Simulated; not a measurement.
A starting guess for NbSi:

```yaml
crystal:
  lattice:
    - [3.13758, 0.00000, 0.00000]
    - [0.00000, 3.13758, 0.00000]
    - [0.00000, 0.00000, 3.13758]
  atoms:
    - { symbol: Nb, position: [0.00000, 0.00000, 0.00000] }
    - { symbol: Si, position: [0.50000, 0.50000, 0.50000] }
```

Question: What pressure does PBE in a plane-wave PAW code find here?

Answer: 3.1 GPa.

Question: Cell and atoms are relaxed under the start's symmetry. What changes?

Answer: The volume grows by 1.7 % and the energy changes by -3 meV/atom; space group Pm-3m. Structure at the end of this first relaxation, on a coarse k-mesh:
```yaml
crystal:
  lattice:
    - [3.15564, 0.00000, 0.00000]
    - [0.00000, 3.15564, 0.00000]
    - [0.00000, 0.00000, 3.15564]
  atoms:
    - { symbol: Nb, position: [0.00000, 0.00000, 0.00000] }
    - { symbol: Si, position: [0.50000, 0.50000, 0.50000] }
```

A made-up cell: these elements were put on the sites of a structure type; neither database checked (COD, Materials Project) lists it. Its standing as an ambient phase is unchecked. Symmetry was held in the PBE relaxation; whether a distortion lowers the energy is not shown. The run is not spin-polarised.

Potentials: the later of the program's two PAW sets.
